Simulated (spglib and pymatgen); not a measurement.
**InF₃: a form to analyse**

```
InF3
1.0
    2.60214     1.50235     4.90751
   -2.60214     1.50235     4.90751
    0.00000    -3.00469     4.90751
In F
2 6
Direct
  0.50000   0.50000   0.50000
  0.00000   0.00000   0.00000
  0.39571   0.75000   0.10429
  0.60429   0.25000   0.89571
  0.10429   0.39571   0.75000
  0.89571   0.60429   0.25000
  0.75000   0.10429   0.39571
  0.25000   0.89571   0.60429
```

Q: Give the reciprocal lattice vectors (with 2π) and the volume of the Brillouin zone.

A: rows in 1/Å:
```
 1.2073   0.6970   0.4268
-1.2073   0.6970   0.4268
 0.0000  -1.3941   0.4268
```

Zone volume 2.155 Å⁻³.

Q: How many irreducible k-points remain of a Γ-centred 10×10×10 mesh, with time reversal?

A: 116 of 1000.

Q: Which high-symmetry points and path would a band plot use?

A: One answer among several that fit: the path of Hinuma et al. (seekpath, lattice type hR1): Γ–T, T–H_2, H_0–L, L–Γ, Γ–S_0, S_2–F, F–Γ.

```json
[
 {"point": "Γ", "k1": "0.0000", "k2": "0.0000", "k3": "0.0000"},
 {"point": "T", "k1": "0.5000", "k2": "0.5000", "k3": "0.5000"},
 {"point": "H_2", "k1": "0.7709", "k2": "0.2291", "k3": "0.5000"},
 {"point": "H_0", "k1": "0.5000", "k2": "-0.2291", "k3": "0.2291"},
 {"point": "L", "k1": "0.5000", "k2": "0.0000", "k3": "0.0000"},
 {"point": "S_0", "k1": "0.3646", "k2": "-0.3646", "k3": "0.0000"},
 {"point": "S_2", "k1": "0.6354", "k2": "0.0000", "k3": "0.3646"},
 {"point": "F", "k1": "0.5000", "k2": "0.0000", "k3": "0.5000"}
]
```

The structure is the DFT-relaxed one (GGA, GGA+U or r2SCAN) of Materials Project entry mp-6949. By spglib and pymatgen, symprec 0.01 Å.
